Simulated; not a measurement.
## Reading a calculation: AcP in the rocksalt structure

The computed numbers are results of r²SCAN, scalar-relativistic (no spin polarisation) in a plane-wave PAW code at 600 eV, 10×10×10 k-mesh, Gaussian smearing of 0.05 eV; PAW files: the program's generated set soft_2.

This is a trial structure made by placing the elements on a prototype's sites, so it needn't be the stable form.

The relaxed structure (symmetry read at 0.01 Å). It takes space group Fm-3m (No. 225, cubic). Conventional cell: a = 6.313 Å, b = 6.313 Å, c = 6.313 Å, α = 90.00°, β = 90.00°, γ = 90.00°. Ac (site symmetry m-3m) is surrounded by 6 P at 3.16 Å. P (site symmetry m-3m) is surrounded by 6 Ac at 3.16 Å. (Shells end 15 % past the nearest neighbour.)

Results at this level of theory:

| Item | Value |
| --- | --- |
| Volume | 31.45 Å³/atom |
| Band gap | 0.39 eV |
| Smallest direct gap | 0.51 eV |
| Bader charges | Ac 1.89; P -1.89 e |
| f electrons (orthogonalised atomic orbitals) | Ac 0.43 |
| Formation energy from the elements (0 K, uncorrected) | -1.75 eV/atom |
| Bulk modulus (Birch–Murnaghan) | 70 GPa |
| Pressure derivative B0′ | 4.1 |
| Shear modulus (Hill) | 44 GPa |
| Young's modulus | 110 GPa |
| Poisson's ratio | 0.24 |
| Elastically stable | yes |

Formal charges Ac³⁺, P³⁻ balance and leave closed shells on every ion, so a band insulator is expected, and the gap is 0.39 eV.

Question: How ionic is it?

Answer: Bader charges against formal ones: Ac +1.89 (+3), P −1.89 (−3). The cations give up 63 % of the formal charge; Bader charges stay under formal ones because the anions' density reaches into the cations' basins, the more so the higher the formal charge and the softer the anion.

Question: How stiff is it, in energy terms?

Answer: B0·V0 = 69.6 GPa × 31.45 Å³ = 13.66 eV/atom sets the scale: near the minimum ΔE ≈ ½ B0 V0 x², with x = V/V0 − 1, and a pressure of 0.7 GPa squeezes the volume by about 1 %. At the ends of the curve: x = −4.0 % predicts 10.9 meV/atom and the run gives 11.7; x = +7.0 % predicts 33.5 meV/atom and the run gives 29.8. Compression costs more and expansion less than the parabola says, since the crystal stiffens as it shrinks; B0′ measures that.

Question: Which Debye temperature follows from the elastic moduli?

Answer: K = 70 GPa and G = 44 GPa (Hill). With a density of 6.811 g/cm³ (mean mass 129.0 u, 31.45 Å³/atom), K = 69.6 and G = 44.4 GPa from the unrounded constants, v_l = √((K + 4G/3)/ρ) = 4350 m/s and v_t = √(G/ρ) = 2550 m/s. The mean [(1/v_l³ + 2/v_t³)/3]^(−1/3) is 2830 m/s, and θ_D = (ħ/k_B)(6π²/V)^(1/3) v_m ≈ 270 K, with V the volume an atom.

These numbers lack spin–orbit coupling.

Wall times with 2 atoms in the input, where recorded: r2SCAN single point (6 runs), 4.1 to 16 s each; r2SCAN elastic-constant run, 40 s. They ran on 2 threads of Intel Xeon Platinum 8488C (Sapphire Rapids). Launch command: `dft run input.yaml --threads 2 --pin off --max-ram 3072MiB --backend cpu --events-out ev --progress --plain --runs-dir out`. The times give a sense of scale, and aren't a controlled comparison. The hosts were shared with other jobs. The program was a development build.
